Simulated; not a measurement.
## CaCd$_{2}$N$_{2}$ in the program, settings compared

The input file (plane waves):

```yaml
crystal:
  lattice:
    - [-3.243009, 3.243009, 4.011675]
    - [3.243009, -3.243009, 4.011675]
    - [3.243009, 3.243009, -4.011675]
  atoms:
    - { symbol: "N", position: [0.3312, 0.8312, 0.1624] }
    - { symbol: "N", position: [0.8312, 0.6688, 0.5] }
    - { symbol: "N", position: [0.6688, 0.1688, 0.8376] }
    - { symbol: "N", position: [0.1688, 0.3312, 0.5] }
    - { symbol: Cd, position: [0.8794, 0.3794, 0.2588] }
    - { symbol: Cd, position: [0.3794, 0.1206, 0.5] }
    - { symbol: Cd, position: [0.1206, 0.6206, 0.7412] }
    - { symbol: Cd, position: [0.6206, 0.8794, 0.5] }
    - { symbol: Ca, position: [0.25, 0.25, 0.0] }
    - { symbol: Ca, position: [0.75, 0.75, 0.0] }
  symmetry: { tolerance: 0.0003 }
kpoints:
  mp_grid: { grid: [4, 4, 4], shift: [0, 0, 0] }
magnetization:
  spin_polarized: false
scf:
  occupations: { method: cold, width: 0.0103 }
hamiltonian:
  pseudopotentials: { kind: paw }
  xc: pbe
basis:
  ecutwfc: 420
output:
  forces: true
  stress: true
  eigenvalues: true
```

The command:

```bash
dft run input.yaml --threads 1 --pin off --max-ram 2560MiB --backend cpu --events-out ev --progress --plain --runs-dir out
```

Origin of the cell: a known structure type with other elements, at an estimated volume, so it need not be a known compound.

Output of this run (shortened):

```
Pseudopotentials: kind: paw
Pseudopotential: N, paw, valence charge 5, recommended cutoff 420 eV (normal), N.paw
Pseudopotential: Cd, paw, valence charge 20, recommended cutoff 420 eV (normal), Cd.paw
Pseudopotential: Ca, paw, valence charge 10, recommended cutoff 420 eV (normal), Ca.paw
Functional definition: PBE
  exchange = pbe_x(kappa = kappa, mu = beta*pi^2/3)
  correlation = pbe_c(beta = beta)
Crystal: 10 atoms, lattice volume = 168.765 Å³
Basis set: ecut = 420 eV, 3325 PW (Γ), exchange–correlation on 90×90×90 points (8 copies of the dense FFT grid, shifted against one another)
Bands: 72, of which v1, the nominal top of the filled ones, is band 60 counted from 1 (59 counted from 0)
Symmetry: 16 space group operations
Space group: I4/mcm (ITA 140), of the structure as read, at distance tolerance 1.7e-3 Å
[… 7 lines left out …]
Initial density: superposition of atomic densities (neutral atoms: chi_scale 0, normalization atom), corrected by the library's trained network
Functional: x = pbe(κ = 0.804, μ = 0.219515), c = pbe(β = 0.066725)
SCF iter   1: F=—  HF=-38173.228830 eV  Δρ=6.58e-3  dr2=6.88e-2  defer=2
SCF iter   2: F=—  HF=-38173.227744 eV  S|Δr|=    0.00e0  Δρ=5.18e-3  dr2=5.93e-2  defer=69
SCF iter   3: F=—  HF=-38173.216876 eV  S|Δr|=    0.00e0  Δρ=6.52e-4  dr2=8.90e-4  defer=69
SCF iter   4: F=—  HF=-38173.216897 eV  S|Δr|=    0.00e0  Δρ=3.31e-4  dr2=1.98e-4  defer=56
SCF iter   5: F=—  HF=-38173.216852 eV  S|Δr|=    0.00e0  Δρ=9.25e-5  dr2=1.63e-5  defer=56
SCF iter   6: F=—  HF=-38173.217015 eV  S|Δr|=    0.00e0  Δρ=3.63e-5  dr2=2.30e-6  defer=56
SCF iter   7: F=—  HF=-38173.217015 eV  S|Δr|=    0.00e0  Δρ=8.46e-6  dr2=1.37e-7  defer=56
SCF iter   8: F=-38173.217015 eV  HF=-38173.217015 eV  S|Δr|=    0.00e0  Δρ=1.97e-6  dr2=1.21e-8
SCF 1 converged in 8 iterations: F = -38173.217015 eV  dr2 = 1.21e-8
SCF converged after 8 iterations
Stability not checked: this state was not tested for a lower state beside it, because cold or Methfessel-Paxton smearing, or corrected tetrahedra, fill the levels in a way that the test cannot read (fill_not_monotonic; […]
Free energy (F): -38173.217015 eV
Harris-Foulkes:  -38173.217015 eV  (|F-HF|=1.88e-9)
Internal energy: -38173.216830 eV  (E = F + TS)
E sigma→0 (E₀):  -38173.216953 eV
Entropy (-TS):   -0.000185 eV (-0.018 meV/atom)
Fermi energy:    12.672652 eV
--- Per-component energies (eV) ---
  E_band       = -1949.144603
  E_kinetic    = 3129.310844
  E_local      = -17953.190757  (includes V_loc(G=0)·N_el)
  E_nonlocal   = 447.579750
  E_hartree    = 8166.263456
  E_xc         = -1235.119204
  E_vxc        = -1552.863072  (∫ρ·V_xc dr)
  E_paw        = -18552.618033  (= ΣΔE_a)
  E_vpaw       = -2352.499281  (= ΣTr[D̂ρ^β])
  E_aug_tail   = 0.000405  (compensation charges beyond the density's cutoff)
  E_ewald      = -12175.443290
  E_smearing   = -0.000185  (= −TS)
  Σ components = -38173.217015   (vs F -38173.217015, Δ=0.00e0)
--- Forces (eV/Å), atoms counted from 1 ---
  atom   1  N     -3.634439    -3.634439    -0.000000
  atom   2  N      3.634439    -3.634439     0.000000
[… 3 lines left out …]
  atom   6  Cd     6.702581    -6.702581     0.000000
  atom   7  Cd     6.702581     6.702581     0.000000
  atom   8  Cd    -6.702581     6.702581    -0.000000
  atom   9  Ca    -0.000000     0.000000     0.000000
  atom  10  Ca     0.000000     0.000000    -0.000000
  max |Σ_I F_I| component: 2.66e-15 eV/Å
--- Stress (GPa, compression-positive) ---
       68.342312       0.000000       0.000000
        0.000000      68.342312       0.000000
        0.000000      -0.000000      -5.224758
  P = ⅓ Tr σ = 43.8200 GPa (438.200 kbar)
```

The same input was run again with these changes:

1. `scf.algorithm` default → density_mixing
2. `scf.n_extra_bands` default → 16
3. `scf.mixing.preconditioner` default → resta; `scf.convergence.dr2_threshold` default → 1.0e-06; `hamiltonian.dispersion` default → d3bjatm
4. `scf.mixing` default → { algorithm: anderson, beta: 1.5, ndim: 1, preconditioner: none }; `scf.max_iter` default → 50

```tsv
run	end	SCF iterations	P (GPa)	max force component (eV/Å)	moment (μB)	ΔE(σ→0) (meV/atom)
base	converged	8	43.82	6.703	–	0
1	converged	8	43.82	6.703	–	0.00
2	converged	8	43.82	6.703	–	0.00
3	converged	7	41.30	6.699	–	–
4	input refused	0	–	–	–	–
```

Energies are compared only where functional, datasets, charge and starting cell are the same.

Caveats of the base run: no spin, though holes on the anions or broken bonds may carry moments; the given cell is far from equilibrium, with atoms too close or a volume far off; the k mesh is coarse if the cell is a metal.

Run 3: the SCF threshold is loose for forces.

The base run took 5.9 s on 1 thread of AMD EPYC 7R13 Processor (Zen 3), on a shared host, peak memory 0.63 GiB, from the program's own first density.
